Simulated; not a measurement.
Candidates compared on computed values. At an interface, oxygen moves towards the element that binds it most strongly. Formation energy per oxygen atom ranks the binary oxides, and the reference for it cancels in every difference.

The reference row is α-quartz SiO2. Reaction per O atom: the row's oxide plus the reference's other element gives the reference oxide plus the row's element.

Computed with a plane-wave PAW program. ΔH_f: r²SCAN, 0 K, against the elements in the same set-up, no fitted corrections; the partner's electronegativity: pymatgen's element table.

Runs started from generated or typed cells of the structure named: monoclinic ZrO2. Not checked to be the ambient phase: Ti4O7 (P-1, aP22). No claim is made that these are known or stable phases: HfO2 (rutile). Over 15 meV/atom above the lowest phase of their formula at hand: HfO2 (rutile) (41 meV/atom, r²SCAN). Magnetic states: Ti4O7 (P-1, aP22) ferromagnetic, as set for this run, without a Hubbard term and not shown to be the lowest magnetic state. Functionals of the SCAN family are commonly reported to give itinerant 3d magnets too large moments and volumes. Spin–orbit coupling is left out unless named. No other phase of the formula is at hand at the same level beside Ti4O7 (P-1, aP22). ΔH_f counts from the lowest computed solid of each element, oxygen or nitrogen as a molecular crystal: Hf (P6_3/mmc), In (I4/mmm), O (C2/m, antiferromagnetic), Si (Fd-3m), Ti (P6/mmm), Zr (P6_3/mmc).

```
crystal                   ΔH_f (eV/atom)  atoms per O  electronegativity of the partner (Pauling)
------------------------  --------------  -----------  ------------------------------------------
monoclinic ZrO2                   −3.719        1.500                                        1.33
α-quartz SiO2, reference          −2.994        1.500                                        1.90
Ti4O7 (P-1, aP22)                 −3.235        1.571                                        1.54
In2O3 (bixbyite)                  −1.826        1.667                                        1.78
α-cristobalite SiO2               −2.988        1.500                                        1.90
HfO2 (rutile)                     −3.734        1.500                                        1.30
```

The figures follow from the printed values by these rules: energy per O = ΔH_f × atoms per O; reaction energy = reference − row (positive: the row is not reduced).

### Question
Compute energy per O and reaction energy for In2O3, showing the steps.

### Answer

energy per O: −1.826 × 1.667 = −3.044 eV; reaction energy: (−4.491) − (−3.044) = −1.45 eV.

### Question
Rank all rows by reaction energy, most stable first.

### Answer
The same steps for every row:

```
crystal                   energy per O (eV)  reaction energy (eV)
------------------------  -----------------  --------------------
monoclinic ZrO2                      −5.579                  1.09
α-quartz SiO2, reference             −4.491                  0.00
Ti4O7 (P-1, aP22)                    −5.082                  0.59
In2O3 (bixbyite)                     −3.044                 −1.45
α-cristobalite SiO2                  −4.482                 −0.01
HfO2 (rutile)                        −5.601                  1.11
```

In order of reaction energy, most stable first: HfO2 (rutile) (1.11 ± 0.065) ≈ monoclinic ZrO2 (1.09 ± 0.065), Ti4O7 (P-1, aP22) (0.59 ± 0.068), α-quartz SiO2 (0.00 ± 0.065) ≈ α-cristobalite SiO2 (−0.01 ± 0.065), In2O3 (−1.45 ± 0.071). The ± follows from allowances picked for this note (ΔH_f 0.04 eV/atom, 0.025 eV on the figure itself), carried to first order and added in quadrature, each row's own inputs moving alone; ≈ joins neighbours closer than their two ± added in quadrature. 3 of the 5 others clearly beat the reference on this figure.

### Question
How does energy per O go with the partner's electronegativity in this set, and what is the usual reason?

### Answer
Energy per O rises with the partner's electronegativity in these rows (rank correlation 0.81 over 6 rows). The usual reason: electropositive partners give up charge most readily and bind oxygen hardest.

Not reduced by the reference's element: monoclinic ZrO2, Ti4O7 (P-1, aP22), HfO2 (rutile) (the elements of such rows can in turn scavenge oxygen from α-quartz SiO2). Reduced: In2O3.

Lower oxides of the row's element, ternary and intermetallic products and entropy are ignored and can undo a positive result. Uncorrected formation energies carry the functional's error for the molecule, which cancels in the reaction energy. Phases over 50 meV/atom above the lowest one at hand were not drawn (by r²SCAN where it compared them, else by the largest value; a layered or molecular lowest phase counts only with a dispersion term); other phases could lie lower still. The rows are a sample and no shortlist: familiar crystals first, some related and some not, whatever their agreement with measurement; tables with many equal figures were not kept. Limits of the draw: ΔH_f under −0.1 eV/atom; for ΔH_f, runs without a dispersion term, no Mn, and elements whose lowest cell is their usual one (except Ti, which counts from its ω phase, P6/mmm, and not from the usual hcp). As a rule kept out of such tables: 4f compounds, open-shell compounds run without a Hubbard term (Ti4O7 is an exception), cells found unstable in the tests at hand, cells close to a higher symmetry, and runs set to a pressure or over 12 % in volume from the crystal's fullest run.
